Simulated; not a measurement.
Ag2S (space group Cmcm)

```
CELL_PARAMETERS angstrom
      2.32723    -3.46453     0.00000
      2.32723     3.46453     0.00000
      0.00000     0.00000     7.20774
ATOMIC_POSITIONS crystal
  Ag 0.50000 0.50000 0.50000
  Ag 0.10734 0.89266 0.25000
  Ag 0.89266 0.10734 0.75000
  Ag 0.50000 0.50000 0.00000
  S  0.27285 0.72715 0.75000
  S  0.72715 0.27285 0.25000
```

The slice is a (110) plane (indices of the conventional cell) through the point (0.273, 0.727, 0.750) (fractional), spanned by u = [100] and v = [001] in vectors of this cell: u (4.17 Å) and v (7.21 Å, at 90° to u). It covers one period; positions are fractions (u, v).

All values below come from PBEsol (plane waves to 420 eV, PAW, scalar-relativistic). k mesh 9×9×5. Inside the PAW spheres the values are not all-electron values, and peaks at nuclei hang on which shells count as valence. Ag2S was relaxed with its symmetry unable to fall. The relaxation of Ag2S began in Cm and ended in this group. This structure of Ag2S comes from the Materials Project and wasn't matched to a measured cell, so whether it has been observed is unchecked; the measured ambient cells at hand have space group No. 14.

Three fields on this plane, each scaled to ten steps between its own extremes (0 low, 9 high; the total valence density on a logarithmic scale, the potential cut 8 eV below its top; x marks points blanked near nuclei; v = 0 in the bottom row):

Map A
```
|xxx5210016xx|
|xx821000039x|
|852011100136|
|210xx3200001|
|001xxx210000|
|013xx4200000|
|002442100000|
|100110011xx2|
|31000013xxxx|
|41000025xxxx|
|31000013xxxx|
|100110011xx2|
|002442100000|
|013xx4200000|
|001xxx210000|
|210xx3200001|
|852011100136|
|xx821000039x|
|xxx5210016xx|
|xxx6210017xx|
```

Map B
```
|xxx8543348xx|
|xx976432359x|
|888876421257|
|468xx9630013|
|258xxx631001|
|247xx9632111|
|235776445553|
|422334469xx7|
|63111258xxxx|
|73101259xxxx|
|63111258xxxx|
|422334469xx7|
|235776445553|
|247xx9632111|
|258xxx631001|
|468xx9630013|
|888876421257|
|xx976432359x|
|xxx8543348xx|
|xxx9543358xx|
```

Map C
```
|xxx4134335xx|
|xx933565337x|
|543567765323|
|124xx6886421|
|345xxx898643|
|555xx6999876|
|766556899888|
|776545678xx7|
|76543347xxxx|
|66532249xxxx|
|76543347xxxx|
|776545678xx7|
|766556899888|
|555xx6999876|
|345xxx898643|
|124xx6886421|
|543567765323|
|xx933565337x|
|xxx4134335xx|
|xxx5023326xx|
```

### Question
Assign the maps to these fields: density of the lowest conduction band (whole band as if filled, smooth part); density of the highest valence band (whole band, smooth part); valence electron density.

### Answer
A is the density of the highest valence band (whole band, smooth part); B is the valence electron density; C is the density of the lowest conduction band (whole band as if filled, smooth part).
